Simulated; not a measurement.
Here is the system:

RbBr:
```
RbBr
1.0
    0.00000     3.46297     3.46297
    3.46297     0.00000     3.46297
    3.46297     3.46297     0.00000
Rb Br
1 1
Cartesian
  0.00000   0.00000   0.00000
  3.46297   3.46297   3.46297
```

This is the r²SCAN-relaxed structure.

Question: All from DFT-r²SCAN with PAW potentials, unless another level is named. Estimate the Born charges (a third of the trace).

Answer: Rb +1.14, Br -1.14 e.

Question: Predict the electronic dielectric constant ε∞ (DFPT).

Answer: 2.41.

Question: What about the static dielectric constant ε0 (ions relaxed, cell fixed)?

Answer: 4.80.

Question: Predict the Bader charges.

Answer: Rb +0.85, Br -0.85 e.

Space group Fm-3m (rock salt). The r²SCAN relaxation kept the symmetry of its start; phonons on a q-mesh show no instability. Scalar-relativistic: spin–orbit coupling is off unless named, which matters more the heavier the elements.

Potentials: the later of the program's two PAW sets.
